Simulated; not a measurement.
Given:

Mg$_{3}$Sb$_{2}$ (A-La2O3 type, space group P-3m1)

```
CELL_PARAMETERS angstrom
      4.55062     0.00000     0.00000
     -2.27531     3.94095     0.00000
      0.00000     0.00000     7.18045
ATOMIC_POSITIONS crystal
  Sb 0.33333 0.66667 0.22415
  Sb 0.66667 0.33333 0.77585
  Mg 0.00000 0.00000 0.00000
  Mg 0.33333 0.66667 0.63260
  Mg 0.66667 0.33333 0.36740
```

In each cell atom 1 (Sb, nearest neighbour Mg at 2.821 Å; its periodic images, 4.6 Å or more away, move with it) moves by s·(0.707, 0.707, 0.000) (along Cartesian [110]), the rest being held.

Calculation: PBEsol (plane waves to 420 eV, PAW, scalar-relativistic). k mesh 10×10×6 (Γ-centred), Fermi-Dirac smearing 0.05 eV. Energies are smeared free energies. Mg3Sb2 was relaxed with its symmetry unable to fall. Spin-orbit coupling is left out, though Sb is heavy. The PAW data are the program's earlier set. ΔE is measured from the undisplaced structure.

The scan covers s from -0.560 to 0.560 Å in 11 points.

**Question.** Is this a single well or a double well?

**Answer.** A single well with its minimum at or next to zero displacement.

**Question.** Is the energy the same for displacements of ±0.560 Å, and if not, which side lies higher?

**Answer.** Not even: the negative side lies higher at ±0.560 Å. With its periodic images moving along, the atom's site symmetry in this cell is 3m..

**Question.** What force acts on the atom along the line at s = -0.560 Å?

**Answer.** 4.00 eV/Å.

**Question.** What is the force constant k = d²E/ds² of this move at s = 0?

**Answer.** 4.27 eV/Å².

(A displaced cell: forces are minus the slopes of the energy, force constants its curvatures, and phonons follow from these.)
